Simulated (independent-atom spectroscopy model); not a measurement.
**YAlCo: electron backscattering and penetration**

Material: YAlCo, density 5.391 g/cm³ (from a DFT-relaxed cell). Monte Carlo simulation with 6000 electron tracks, free-atom Dirac elastic cross sections and the Joy-Luo stopping power; no straggling, secondaries or channelling.

Beam tilt 0° from the normal.

```
beam (keV)  backscatter coefficient  mean exit energy / beam energy  depth holding 99 % of tracks (nm)  median deposition depth (nm)  radius holding 90 % of exits (nm)
         3                     0.30                            0.69                                 86                            26                                 43
        25                     0.32                            0.69                               2500                           770                               1400
        50                     0.31                            0.68                               7800                          2500                               4700
```

Run: 2.2 s of CPU time on 1 thread of Intel(R) Xeon(R) Processor @ 2.60GHz (shared host), peak memory 0.87 GiB.
